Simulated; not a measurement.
Relaxed-ion elastic tensor of SrGa2 in space group P6/mmm (No. 191; Sr on 1a, Ga on 2d) in GPa (Voigt order), the unnamed program at the PBE level (PAW); density 4.77 g/cm³, 26.34 Å³ per atom.

```
      1     2     3     4     5     6
-  ----  ----  ----  ----  ----  ----
1   101  22.5  17.1   0.0   0.0   0.0
2  22.5   101  17.1   0.0   0.0   0.0
3  17.1  17.1  62.8   0.0   0.0   0.0
4   0.0   0.0   0.0  24.8   0.0   0.0
5   0.0   0.0   0.0   0.0  24.8   0.0
6   0.0   0.0   0.0   0.0   0.0  39.5
```

### Question
Is the crystal mechanically stable?

### Answer
Yes: the smallest eigenvalue of C is 24.8 GPa.

### Question
Work out the Voigt, Reuss and Hill averages.

### Answer
K_V = 42.1, K_R = 39.7, K_H = 40.9; G_V = 31.7, G_R = 30.0, G_H = 30.9 GPa.

### Question
Give Young's modulus, Poisson's ratio, Pugh's ratio and the universal anisotropy index.

### Answer
E = 9KG/(3K + G) = 74.0 GPa; ν = 0.20; K/G = 1.32 (brittle by the Pugh limit of 1.75); A_U = 5G_V/G_R + K_V/K_R − 6 = 0.34.

### Question
Estimate the sound speeds and the Debye temperature.

### Answer
v_l = √((K + 4G/3)/ρ) = 4150 m/s, v_t = √(G/ρ) = 2540 m/s, mean 2810 m/s; Θ = (h/k)(3n/4πV)^(1/3) v_m = 281 K.

### Question
Solve the Christoffel equation for the three sound speeds along x, y, z.

### Answer
Eigenvalues of C_ijkl n_j n_l equal ρv². In km/s, slowest first: x 2.28, 2.88, 4.61; y 2.28, 2.88, 4.61; z 2.28, 2.28, 3.63.

### Question
How much does each axis shrink under pressure?

### Answer
Linear compressibilities β_i = Σ_j S_ij (j = 1 to 3): x 6.4, y 6.4, z 12 per TPa.

The workflow started from a Materials Project entry (that database holds measured and hypothetical structures alike); the Crystallography Open Database copy checked does not list it. Whether it is the stable phase at ambient conditions was not checked. The cell was relaxed with PBE under the symmetry of its start; of distortions, only those at the zone centre were tested. As this level gives no gap, shear constants depend on the k-mesh and smearing (Fermi–Dirac, 0.1 eV here).

Potentials: the later of the program's two PAW sets.
